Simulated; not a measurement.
Starting structure, CO put at a top Ti site (TiCo2, Fd-3m (No. 227), (1 1 1) face):

```
CELL_PARAMETERS angstrom
4.70746 0.00000 0.00000
-2.35373 4.07678 0.00000
0.00000 0.00000 24.95453
ATOMIC_POSITIONS crystal
Ti 0.33333 0.66667 0.34062
Co 0.66667 0.33333 0.35987
Ti 0.00000 0.00000 0.37913
Co 0.49814 0.50186 0.43564
Co 0.00373 0.50186 0.43564
Co 0.49814 0.99627 0.43564
Ti 0.00000 0.00000 0.48715
Co 0.33333 0.66667 0.51543
Ti 0.66667 0.33333 0.52309
C 0.66667 0.33333 0.62007
O 0.66667 0.33333 0.66616
```

Computed with DFT PBE, scalar-relativistic, plane waves, PAW. Plane waves to 420 eV, a k mesh through Γ of 6×6×1 on the computed 11-atom cell and Gaussian smearing (0.10 eV); collinear spin from starting moments -0.72 1.06 -0.44 0.56 0.56 0.56 -0.37 1.11 -0.52 0 0 μB. A dipole correction removes the field between periodic images along c.

Atoms 1, 2, 3 (counted from 1) are held. The cell is fixed. Force threshold 0.03 eV/Å.

Q: Where does it end?

A: The energy falls by 0.200 eV in 6 steps, to:

```xyz
11
Lattice="4.7075 0.0000 0.0000 -2.3537 4.0768 0.0000 0.0000 0.0000 24.9545" Properties=species:S:1:pos:R:3 pbc="T T T"
Ti    0.0000    2.7179    8.5000
Co    2.3537    1.3589    8.9805
Ti    0.0000    0.0000    9.4609
Co    1.1602    2.0480   10.8634
Co   -1.1602    2.0480   10.8634
Co    2.3537   -0.0192   10.8634
Ti    0.0000    0.0000   12.1815
Co    0.0000    2.7179   12.8552
Ti    2.3537    1.3589   13.0781
C     2.3537    1.3589   15.2231
O     2.3537    1.3589   16.3709
```

The end is the local minimum or symmetric point that this start leads to. The slab is only 4.8 Å thick, so the energy isn't converged with thickness.

Cost: 1 run of about 7.8 core-minutes, on Intel Xeon Platinum 8259CL (Skylake/Cascade Lake) (shared hosts).